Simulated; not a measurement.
## GdO in the CsCl-type structure

Computed with an electronic-structure code (plane waves, PAW, 420 eV cutoff): PBE+U (U_eff = 5 eV on Gd 4f), scalar-relativistic, collinear spin, Γ-centred 10×10×10 mesh, 0.05 eV Gaussian smearing; PAW files: the program's generated set soft_2.

```cif
data_structure
_symmetry_space_group_name_H-M 'Pm-3m'
_symmetry_Int_Tables_number 221
_cell_length_a 3.0325
_cell_length_b 3.0325
_cell_length_c 3.0325
_cell_angle_alpha 90.000
_cell_angle_beta 90.000
_cell_angle_gamma 90.000
_cell_volume 27.89
loop_
_atom_site_label
_atom_site_type_symbol
_atom_site_symmetry_multiplicity
_atom_site_Wyckoff_symbol
_atom_site_fract_x
_atom_site_fract_y
_atom_site_fract_z
_atom_site_occupancy
Gd1 Gd 1 a 0.00000 0.00000 0.00000 1
O1 O 1 b 0.50000 0.50000 0.50000 1
```

The start was a prototype's sites filled with these elements. The Crystallography Open Database lists the compound in space group F-43m, so this is a trial structure.

Magnetic state: ferromagnetic, site spin moments Gd 7.18 μB.

The pressure at this geometry is -0.3 GPa.

Problem. Which orbitals carry the states at the Fermi level, and how many states are there?

Solution. Within 0.1 eV of it: Gd 5d 88 % (shares among the projected shells). The density of states at the Fermi level is about 0.63 states/eV per cell, averaged over 0.3 eV.

Density of states (tetrahedra, averaged over 0.3 eV; states/eV per cell of 2 atoms; energy in eV from the Fermi level; projections on Löwdin-orthogonalised atomic orbitals, summed over sites):

| E | total | Gd 4f down | O 2p | Gd 5d up | Gd 5d down | Gd 6s |
| --- | --- | --- | --- | --- | --- | --- |
| -7.60 | 0.0 | 0.0 | 0.0 | 0.0 | 0.0 | 0.0 |
| -7.30 | 0.3 | 0.0 | 0.2 | 0.1 | 0.0 | 0.0 |
| -7.00 | 0.8 | 0.0 | 0.5 | 0.1 | 0.1 | 0.0 |
| -6.70 | 1.3 | 0.0 | 0.9 | 0.2 | 0.1 | 0.1 |
| -6.40 | 2.5 | 0.0 | 1.8 | 0.3 | 0.2 | 0.1 |
| -6.10 | 2.5 | 0.0 | 1.9 | 0.2 | 0.2 | 0.1 |
| -5.80 | 1.7 | 0.0 | 1.3 | 0.1 | 0.1 | 0.1 |
| -5.50 | 2.0 | 0.0 | 1.6 | 0.1 | 0.1 | 0.0 |
| -5.20 | 2.1 | 0.0 | 1.8 | 0.1 | 0.1 | 0.0 |
| -4.90 | 2.4 | 0.0 | 2.0 | 0.1 | 0.1 | 0.0 |
| -4.60 | 3.6 | 0.0 | 3.2 | 0.2 | 0.1 | 0.0 |
| -4.30 | 0.5 | 0.0 | 0.5 | 0.0 | 0.0 | 0.0 |
| -4.00 | 0.0 | 0.0 | 0.0 | 0.0 | 0.0 | 0.0 |
| -3.70 | 0.0 | 0.0 | 0.0 | 0.0 | 0.0 | 0.0 |
| -3.40 | 0.0 | 0.0 | 0.0 | 0.0 | 0.0 | 0.0 |
| -3.10 | 0.0 | 0.0 | 0.0 | 0.0 | 0.0 | 0.0 |
| -2.80 | 0.0 | 0.0 | 0.0 | 0.0 | 0.0 | 0.0 |
| -2.50 | 0.1 | 0.0 | 0.0 | 0.1 | 0.0 | 0.0 |
| -2.20 | 0.1 | 0.0 | 0.0 | 0.1 | 0.0 | 0.0 |
| -1.90 | 0.2 | 0.0 | 0.0 | 0.2 | 0.0 | 0.0 |
| -1.60 | 0.3 | 0.0 | 0.0 | 0.3 | 0.0 | 0.0 |
| -1.30 | 0.4 | 0.0 | 0.0 | 0.3 | 0.0 | 0.0 |
| -1.00 | 0.7 | 0.0 | 0.0 | 0.5 | 0.1 | 0.0 |
| -0.70 | 0.6 | 0.0 | 0.0 | 0.4 | 0.2 | 0.0 |
| -0.40 | 0.5 | 0.0 | 0.0 | 0.2 | 0.2 | 0.0 |
| -0.10 | 0.6 | 0.0 | 0.0 | 0.2 | 0.3 | 0.0 |
| 0.20 | 0.8 | 0.0 | 0.0 | 0.3 | 0.4 | 0.0 |
| 0.50 | 1.1 | 0.1 | 0.1 | 0.3 | 0.6 | 0.0 |
| 0.80 | 1.0 | 0.1 | 0.0 | 0.3 | 0.4 | 0.0 |
| 1.10 | 1.2 | 0.2 | 0.1 | 0.4 | 0.3 | 0.0 |
| 1.40 | 2.5 | 1.1 | 0.1 | 0.6 | 0.4 | 0.0 |
| 1.70 | 9.0 | 7.7 | 0.1 | 0.5 | 0.4 | 0.1 |
| 2.00 | 11.0 | 10.1 | 0.2 | 0.3 | 0.2 | 0.1 |
| 2.30 | 3.4 | 2.2 | 0.1 | 0.5 | 0.3 | 0.1 |
| 2.60 | 2.2 | 0.5 | 0.1 | 0.8 | 0.5 | 0.1 |
| 2.90 | 2.6 | 0.3 | 0.2 | 1.2 | 0.6 | 0.1 |
| 3.20 | 1.5 | 0.1 | 0.2 | 0.5 | 0.5 | 0.1 |

Spin–orbit coupling, which matters for such heavy elements, is left out. The run wasn't fully tested for a lower electronic state. Site moments are of spin, integrated over atomic spheres.

Of two timed runs behind this (inputs of 2 atoms), the shorter took 3 s of wall time and the longer 11 s, on 2 threads of Arm Neoverse V2. Of these: PBE+U single point, 3 s. Launch command: `dft run input.yaml --threads 2 --pin off --max-ram 2662MiB --backend cpu --events-out ev --progress --plain --runs-dir out`. The hosts were shared, and the program was a development build.
